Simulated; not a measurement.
A starting guess for V:

```yaml
crystal:
  lattice:
    - [-1.51000, 1.51000, 1.51000]
    - [1.51000, -1.51000, 1.51000]
    - [1.51000, 1.51000, -1.51000]
  atoms:
    - { symbol: V, position: [0.00000, 0.00000, 0.00000], spin: 2.0 }
```

Task: What pressure does the unnamed program at the PBE level (PAW) find here?

Result: -4.2 GPa.

Task: Cell and atoms are relaxed under the start's symmetry. What changes?

Result: The volume shrinks by 2.4 % and the energy changes by -4 meV/atom; space group Im-3m. Structure at the end of this first relaxation, on a 15×15×15 k-mesh:
```yaml
crystal:
  lattice:
    - [-1.49798, 1.49798, 1.49798]
    - [1.49798, -1.49798, 1.49798]
    - [1.49798, 1.49798, -1.49798]
  atoms:
    - { symbol: V, position: [0.00000, 0.00000, 0.00000] }
```

The PBE relaxation kept the symmetry of its start. The workflow began spin-polarised and lost its moments.

Potentials: the earlier of the program's two PAW sets.
